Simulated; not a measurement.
Consider the following.

GdMg:
```
GdMg
1.0
    3.83468     0.00000     0.00000
    0.00000     3.83468     0.00000
    0.00000     0.00000     3.83468
Mg Gd
1 1
Cartesian
  1.91734   1.91734   1.91734
  0.00000   0.00000   0.00000
```
Starting moments (μB, in the order of the atoms Mg Gd): 0.0 7.9.

This is the r²SCAN-relaxed structure.

Task: All from r²SCAN (plane waves, PAW), unless another level is named. Predict the formation energy from the elements (no fitted shifts).

Result: -0.088 eV/atom.

Task: Predict the density of states at the Fermi level.

Result: 0.62 states/eV per atom (mean over ±0.08 eV).

Space group Pm-3m (CsCl type). The workflow started from an entry of the Crystallography Open Database (COD). Its standing as an ambient phase is unchecked. The r²SCAN relaxation kept the symmetry of its start; whether a distortion lowers the energy is not shown. Spin order of the final state: ferromagnetic, chosen from 3 collinear starts compared on coarse meshes (ties went to the first, and starts can fall back to one state), not a proven ground state. Caveat: open 4f shells can settle in a state that is not the lowest. Other orbital occupations within this spin state were not tried. No Hubbard U is applied. The references are the lowest solids computed at this level, not always the standard phases. Spin–orbit coupling is left out wherever it is not named.

Potentials: the later of the program's two PAW sets.
